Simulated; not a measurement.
## How far is this Na3Hg2 from the hull?

All numbers below come from DFT PBE, scalar-relativistic, plane waves, PAW. Settings: cutoff 420 eV, Γ-centred meshes spaced at most about 0.3 Å⁻¹, and about 0.25 Å⁻¹ or finer for metals (2π included), Gaussian smearing. No spin polarisation.

Formation energies are uncorrected and refer to the elements' standard structures at the same level. The references include crystalline Hg.

All energies are static (0 K, no zero-point motion). These runs have no spin–orbit coupling, which can matter for Hg.

The competitors are the elements and 6 reference phases of this chemical system (from databases or known types: Na3Hg, Na3Hg2, Na8Hg3, NaHg, NaHg2, NaHg3), relaxed at the same level; other known phases may be missing.

The candidate was reached from: Ag2O3 type (Pn-3m).

```cif
data_structure
_symmetry_space_group_name_H-M 'P 1'
_symmetry_Int_Tables_number 1
_cell_length_a 7.3118
_cell_length_b 7.3118
_cell_length_c 7.3118
_cell_angle_alpha 90.000
_cell_angle_beta 90.000
_cell_angle_gamma 90.000
_cell_volume 390.91
loop_
_atom_site_label
_atom_site_type_symbol
_atom_site_fract_x
_atom_site_fract_y
_atom_site_fract_z
_atom_site_occupancy
Na1 Na 0.50000 0.00000 0.00000 1
Na2 Na 0.50000 0.00000 0.50000 1
Na3 Na 0.00000 0.50000 0.00000 1
Na4 Na 0.50000 0.50000 0.00000 1
Na5 Na 0.00000 0.50000 0.50000 1
Na6 Na 0.00000 0.00000 0.50000 1
Hg1 Hg 0.25000 0.25000 0.25000 1
Hg2 Hg 0.25000 0.75000 0.75000 1
Hg3 Hg 0.75000 0.75000 0.25000 1
Hg4 Hg 0.75000 0.25000 0.75000 1
```

**Question.** Is it stable, and against what?

**Answer.** Not the lowest form: another structure of the same formula lies lower. Its formation energy is -0.039 eV/atom. The lowest competing phase at this composition is this:

```tsv
phase	space group	source	share of atoms	ΔE_f (eV/atom)
Na3Hg2	P4_2/mnm (No. 136)	Materials Project	1.0000	-0.232
```

The candidate lies 193 meV/atom above this phase. The candidate matches no cell in the subsets of the Crystallography Open Database and the Materials Project at hand. It is metastable at best. Whether it is a true minimum wasn't tested by phonons.
